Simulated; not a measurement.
**ZnCdO and its competing phases**

Theory: DFT PBE, scalar-relativistic, plane waves, PAW. Settings: cutoff 420 eV, Γ-centred meshes spaced at most about 0.3 Å⁻¹, and about 0.25 Å⁻¹ or finer for metals (2π included), Gaussian smearing. No spin polarisation.

The zero of energy is the elements' standard structures at the same level (O₂ as a molecule); no fitted shifts are applied.

These are static total energies at zero pressure.

The competitors are the elements and 6 reference phases of this chemical system (from databases or known types: CdO, CdO2, Zn5O12, ZnCdO2, ZnO, ZnO2), relaxed at the same level; other known phases may be missing.

The candidate was reached from: a relaxed cell, shaken at random and relaxed again.

```
Zn Cd O
1.0
     3.16063    0.00000    0.00000
     0.00000    5.59812    0.00000
     0.00000    0.00000    5.43996
Zn Cd O
2 2 2
Direct
  0.50000 0.60078 0.89482
  0.00000 0.39922 0.39482
  0.00000 0.03570 0.84575
  0.50000 0.96430 0.34575
  0.00000 0.43775 0.75954
  0.50000 0.56225 0.25954
```

Question: Into what would it decompose?

Answer: Its formation energy is -0.791 eV/atom. The lowest competing mixture at this composition is this:

```json
{"phase": "Cd", "space group": "-", "source": "element", "share of atoms": "0.3333", "ΔE_f (eV/atom)": "-0.0060"}
{"phase": "ZnO", "space group": "P6_3mc (No. 186)", "source": "Materials Project", "share of atoms": "0.6667", "ΔE_f (eV/atom)": "-1.424"}
```

The lowest database cell of Cd (-0.0060) lies slightly below the reference, hence the non-zero entry.

The mixture lies at -0.951 eV/atom, and the candidate lies 160 meV/atom above it. The candidate matches no cell in the subsets of the Crystallography Open Database and the Materials Project at hand. It is metastable at best. Whether it is a true minimum wasn't tested by phonons.
